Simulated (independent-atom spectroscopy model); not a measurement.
# Er₃Ru: ion backscattering

Material: Er₃Ru, density 9.701 g/cm³ (from a DFT-relaxed cell). Calculated for a thin film: kinematic factor at the mean atomic weight, Rutherford cross section in the laboratory frame with L'Ecuyer screening, area = atoms × cross section. Energy loss, isotope splitting and nuclear resonances are left out, resolution is ideal, and atoms about as light as the ion give no peak.

Input settings:

```yaml
task: "rbs"
elements: ["Er", "Ru"]
counts: [3, 1]
density: 9.701   # g/cm^3
ion: "He"
ion_energy: 2.0   # MeV
scattering_angle: 160   # deg
```

Conditions: 2 MeV ⁴He ions, scattering angle 160°.

```tsv
energy (keV)	assignment	relative intensity	kinematic factor	cross section (b/sr)
1715	Ru	14.0	0.8575	2.64
1823	Er	100.0	0.9113	6.28
```
